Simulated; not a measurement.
# YTh

Method: LDA, scalar-relativistic; no spin polarisation; PAW, 420 eV, Γ-centred 10×10×10 mesh, 0.05 eV Gaussian smearing. The datasets are the program's generated set soft_2.

```
Th Y
1.0
     1.76412    1.01852    5.65383
    -1.76412    1.01852    5.65383
     0.00000   -2.03703    5.65383
Th Y
1 1
Direct
  0.00000 0.00000 0.00000
  0.50000 0.50000 0.50000
```

The chain of runs began from a structure of the Materials Project database, expanded in volume; all values here are this work's own. Such entries can be computed or ordered models and not known phases.

The pressure at this geometry is -2.0 GPa.

Task: Which orbitals carry the states at the Fermi level, and how many states are there?

Result: Within 0.1 eV of it: Th 6d 41 %, Y 4d 33 %, Th 5f 19 % (shares among the projected shells; no valence p shell of Th is among them; no valence p shell of Y is among them). The density of states at the Fermi level is about 3 states/eV per cell, averaged over 0.3 eV.

Density of states (tetrahedra, averaged over 0.5 eV; states/eV per cell of 2 atoms; energy in eV from the Fermi level):

```tsv
E (eV)	DOS
-4.60	0.1
-4.10	0.2
-3.60	0.3
-3.10	0.4
-2.60	1.4
-2.10	2.5
-1.60	2.5
-1.10	2.7
-0.60	2.0
-0.10	3.0
0.40	3.4
0.90	3.5
1.40	6.3
1.90	8.6
2.40	4.1
2.90	10.7
3.40	3.9
3.90	2.9
4.40	2.3
```

The calculation's cell holds 23 valence electrons, an odd number. Without magnetic order each band takes two, so one stays part-filled and the crystal must be a metal. (Only strong correlation, outside this picture, could make a Mott insulator of it.)

These numbers lack spin–orbit coupling.

The LDA single point behind this (2 atoms in its input) needed 14 s on 4 threads (processor not recorded). Launch command: `dft run input.yaml --threads 4 --pin off --max-ram 4096MiB --backend cpu --events-out ev --progress --plain --runs-dir out`. The program was a development build.
